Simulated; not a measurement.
Input:

Input:
```yaml
crystal:
  lattice:
    - [5.892845, 0.0, 0.0]
    - [0.0, 6.076389, 0.0]
    - [0.0, 0.0, 30.0]
  periodic: [true, true, false]
  atoms:
    - { symbol: Ni, position: [0.0, 0.0, 0.5] }
    - { symbol: Ni, position: [0.5, 0.5, 0.5] }
    - { symbol: Te, position: [0.125118, 0.3674263, 0.4726926] }
    - { symbol: Te, position: [0.874882, 0.6325737, 0.5273074] }
    - { symbol: Te, position: [0.374882, 0.8674263, 0.4726926] }
    - { symbol: Te, position: [0.625118, 0.1325737, 0.5273074] }
kpoints:
  mp_grid: { grid: [4, 4, 1] }
hamiltonian:
  xc: r2scan
  dispersion: d4
  pseudopotentials: { kind: paw }
scf:
  occupations: { method: gaussian, width: 0.05 }
relax:
  f_tol: 0.02
  max_steps: 150
  cell: {}
output:
  eigenvalues: true
```

Output (shortened):

```
Relaxation: its limit of steps is 150 (relax.max_steps)
Pseudopotentials: kind: paw
Pseudopotential: Ni, paw, valence charge 18
Pseudopotential: Te, paw, valence charge 16
Functional definition: r2SCAN
Crystal: 6 atoms, lattice volume = 1074.217 Å³
Basis set: ecut = 500 eV, 27287 PW (Γ), exchange–correlation on 180×180×900 points (64 copies of the dense FFT grid, shifted against one another)
Bands: 60, of which v1, the nominal top of the filled ones, is band 50 counted from 1 (49 counted from 0)
Symmetry: 4 space group operations
Space group: P21/c (ITA 14), of the structure as read, at distance tolerance 1.0e-4 Å
k-points: 9 of 16
PAW frozen core: Ni, regenerated for the run's functional
PAW frozen core: Te, regenerated for the run's functional
Initial wavefunctions: pseudopotential atomic-orbital guess
Eigensolver: davidson
Functional: x = r2scan, c = r2scan; τ floored in thin density (d = 2e-4 eV/Å³)
all-band conjugate gradients solve this SCF's bands
SCF 1 converged in 10 iterations: F = -39670.398747 eV  dr2 = 6.31e-8
relax step   1: F+E_penalty+E_count = -39670.39874670 eV  Δ(F+E_penalty+E_count) = +0.000e0 eV  max|allowed force component| = 5.103e-1 eV/Å  Δτ_max = 0.0000 Å  P = +0.344 N/m  Ω = 1074.217 Å³  fix = [c, alpha, beta]  reactions: c  0.000 N/m; alpha  0.000 …
density extrapolation: transplant  |δρ|_rms = 1.902e-2 e/Å³  SAD shift = 1.201e-1 e/Å³
Crystal: 6 atoms, lattice volume = 1093.921 Å³
Basis set: ecut = 500 eV, 27803 PW (Γ), exchange–correlation on 180×180×900 points (64 copies of the dense FFT grid, shifted against one another)
Initial density: handed on by an earlier stage of this run
Initial wavefunctions: those handed on with the density
SCF 2 converged in 9 iterations: F = -39670.374069 eV  dr2 = 5.48e-7
relax step   2: F+E_penalty+E_count = -39670.37406860 eV  Δ(F+E_penalty+E_count) = +2.468e-2 eV  max|allowed force component| = 5.778e-1 eV/Å  Δτ_max = 0.1102 Å  P = -0.628 N/m  Ω = 1093.921 Å³  energy of the carried Pulay correction = -9.641e-4 eV  fix = [c, …
density extrapolation: transplant  |δρ|_rms = 1.836e-2 e/Å³  SAD shift = 6.664e-2 e/Å³
Crystal: 6 atoms, lattice volume = 1082.626 Å³
Basis set: ecut = 500 eV, 27499 PW (Γ), exchange–correlation on 180×180×900 points (64 copies of the dense FFT grid, shifted against one another)
SCF 3 converged in 13 iterations: F = -39670.471346 eV  dr2 = 4.27e-12
relax step   3: F+E_penalty+E_count = -39670.47134608 eV  Δ(F+E_penalty+E_count) = -7.260e-2 eV  max|allowed force component| = 7.716e-2 eV/Å  Δτ_max = 0.0516 Å  P = -0.016 N/m  Ω = 1082.626 Å³  energy of the carried Pulay correction = -4.136e-4 eV  fix = [c, …
density extrapolation: transplant  |δρ|_rms = 1.874e-2 e/Å³  SAD shift = 2.015e-2 e/Å³
Crystal: 6 atoms, lattice volume = 1085.597 Å³
Basis set: ecut = 500 eV, 27595 PW (Γ), exchange–correlation on 180×180×900 points (64 copies of the dense FFT grid, shifted against one another)
SCF 4 converged in 8 iterations: F = -39670.475090 eV  dr2 = 7.70e-8
relax step   4: F+E_penalty+E_count = -39670.47509043 eV  Δ(F+E_penalty+E_count) = -3.744e-3 eV  max|allowed force component| = 4.351e-2 eV/Å  Δτ_max = 0.0183 Å  P = +0.016 N/m  Ω = 1085.597 Å³  energy of the carried Pulay correction = -5.589e-4 eV  fix = [c, …
density extrapolation: transplant  |δρ|_rms = 1.872e-2 e/Å³  SAD shift = 5.738e-3 e/Å³
Crystal: 6 atoms, lattice volume = 1085.653 Å³
Basis set: ecut = 500 eV, 27587 PW (Γ), exchange–correlation on 180×180×900 points (64 copies of the dense FFT grid, shifted against one another)
SCF 5 converged in 5 iterations: F = -39670.475720 eV  dr2 = 6.27e-8
relax step   5: F+E_penalty+E_count = -39670.47572032 eV  Δ(F+E_penalty+E_count) = -6.299e-4 eV  max|allowed force component| = 4.054e-3 eV/Å  Δτ_max = 0.0053 Å  P = +0.008 N/m  Ω = 1085.653 Å³  energy of the carried Pulay correction = -5.617e-4 eV  fix = [c, …
Crystal: 6 atoms, lattice volume = 1085.653 Å³
Basis set: ecut = 500 eV, 27587 PW (Γ), exchange–correlation on 180×192×900 points (64 copies of the dense FFT grid, shifted against one another)
Initial wavefunctions: pseudopotential atomic-orbital guess (no wavefunctions were taken with the density)
Mixer restart at iter 8: flushing history
SCF 6 converged in 10 iterations: F = -39670.476381 eV  dr2 = 7.93e-12
relax step   6: F+E_penalty+E_count = -39670.47638146 eV  Δ(F+E_penalty+E_count) = -6.611e-4 eV  max|allowed force component| = 4.057e-3 eV/Å  Δτ_max = 0.0000 Å  P = +0.010 N/m  Ω = 1085.653 Å³  fix = [c, alpha, beta]  reactions: c +0.000 N/m; alpha  0.000 …
SCF converged after 10 iterations
an eigenvalue changed by more than its tolerance at an iteration that met the thresholds in force, so the SCF went on 2 times, its first undamped step at …
Free energy (F): -39670.476381 eV
Harris-Foulkes:  -39670.476381 eV  (|F-HF|=3.64e-11)
Internal energy: -39670.476381 eV  (E = F + TS)
E sigma→0 (E₀):  -39670.476381 eV
Fermi energy:    -4.544956 eV
--- Per-component energies (eV) ---
  E_band       = -3384.432702
  E_kinetic    = 1291.440669
  E_local      = -178746.890096  (includes V_loc(G=0)·N_el)
  E_nonlocal   = 52.845026
  E_hartree    = 88681.738519
  E_xc         = -615.274565
  E_vxc        = -677.342019  (∫ρ·V_xc dr)
  E_paw        = -22048.689439  (= ΣΔE_a)
  E_vpaw       = -2713.227306  (= ΣTr[D̂ρ^β])
  E_aug_tail   = 0.000285  (compensation charges beyond the density's cutoff)
  E_vtau       = 45.263836  (kinetic-family band-sum trace: ∫τ·v_τ [+ j·A + Jᵃ·Aᵃ] dr)
  E_ewald      = 71714.279086
  E_disp       = -0.465151  (pairwise vdW)
  E_core_change = 0.539285  (= ΣΔE_core)
  E_smearing   =  0.000000  (= −TS)
  E_closure    = 0.000000  (closes the sum)
  Σ components = -39670.476381   (vs F -39670.476381, Δ=0.00e0)
--- Forces (eV/Å), atoms counted from 1 ---
  atom   1  Ni     0.00000000     0.00000000     0.00000000
  atom   2  Ni     0.00000000     0.00000000     0.00000000
  atom   3  Te     0.00388479     0.00405716    -0.00071843
  atom   4  Te    -0.00388479    -0.00405716     0.00071843
  atom   5  Te    -0.00388479     0.00405716    -0.00071843
  atom   6  Te     0.00388479    -0.00405716     0.00071843
  max |Σ_I F_I| component: 4.34e-19 eV/Å
--- 2D stress c σ (N/m, compression-positive) ---
        0.000715       0.000000       0.000000
        0.000000       0.019150       0.000000
        0.000000       0.000000       0.000000
  P = ½ c Tr σ = 0.0099 N/m
  The stress holds the Pulay correction. Without it, at fixed plane waves: P = -0.0135 N/m
  The stress includes an estimate of the error left by incomplete SCF convergence (largest component  0.0000 N/m …
--- Band table (eV; the first three rows and the last of 9) ---
  k-point 0: bands = ["-111.0653", "-111.0653", "-70.3555", "-70.3554", "-70.2957", "-70.2956", "-69.3796", "-69.3795", "-42.9217", "-42.9172", "-42.8378", "-42.8341", "-42.7999", "-42.7997", "-42.7930", "-42.7916", "-42.7638", "-42.7630", "-42.7372", …
  k-point 1: bands = ["-111.0653", "-111.0653", "-70.3555", "-70.3554", "-70.2957", "-70.2956", "-69.3796", "-69.3796", "-42.9209", "-42.9178", "-42.8374", "-42.8348", "-42.8014", "-42.8010", "-42.7916", "-42.7902", "-42.7642", "-42.7635", "-42.7361", …
  k-point 2: bands = ["-111.0653", "-111.0653", "-70.3555", "-70.3555", "-70.2956", "-70.2956", "-69.3796", "-69.3796", "-42.9192", "-42.9192", "-42.8363", "-42.8363", "-42.8023", "-42.8023", "-42.7897", "-42.7897", "-42.7644", "-42.7644", "-42.7343", …
  k-point 8: bands = ["-111.0653", "-111.0653", "-70.3555", "-70.3555", "-70.2956", "-70.2956", "-69.3796", "-69.3796", "-42.9185", "-42.9185", "-42.8383", "-42.8383", "-42.7954", "-42.7954", "-42.7948", "-42.7948", "-42.7645", "-42.7645", "-42.7350", …
  ° read free of the cell's end (the report's vacuum.weakly_bound_levels)
  band table: 60 of 60 bands, residual norms ≤ 1.0e-3 eV
--- Relaxed structure (5 steps of the walk, 4 accepted, 1 SCFs on fresh bases) ---
  F+E_penalty+E_count = -39670.47638146 eV   max|allowed force component| = 4.057e-3 eV/Å   (the final SCF, on the basis selected at the relaxed cell)
to start a new deck from the relaxed geometry:
  cell:  # Å, volume = 1085.6530 Å³
    - [5.843956918530843, 0.0, -5.567206965779739e-81]
    - [0.0, 6.192453817397067, -1.410640783242014e-97]
    - [-2.8342202955175665e-80, -6.96453493962622e-97, 30.0]
  atoms:
    - { symbol: Ni, position: [0.0, -2.9324046568800385e-52, 0.5] }
    - { symbol: Ni, position: [0.5, 0.5000000000000001, 0.5] }
    - { symbol: Te, position: [0.12680374974978867, 0.35824649248857804, 0.47337954630905804] }
    - { symbol: Te, position: [0.8731962502502114, 0.6417535075114221, 0.5266204536909419] }
    - { symbol: Te, position: [0.3731962502502113, 0.8582464924885782, 0.47337954630905804] }
    - { symbol: Te, position: [0.6268037497497886, 0.14175350751142204, 0.5266204536909419] }
```

Cost: roughly 10 core-minutes on shared cores.

Space group P2_1/c (puckered pentagonal (PdSe2)-type). The layer was typed in or built on a layer type; whether it exists free-standing was not checked. The cell was relaxed with r²SCAN+D4 under the symmetry of its start; its stability against distortions is not shown here. No spin polarisation was allowed. Scalar-relativistic: spin–orbit coupling is off unless named, which matters more the heavier the elements.

Potentials: the later of the program's two PAW sets.

The program is a plane-wave DFT code.
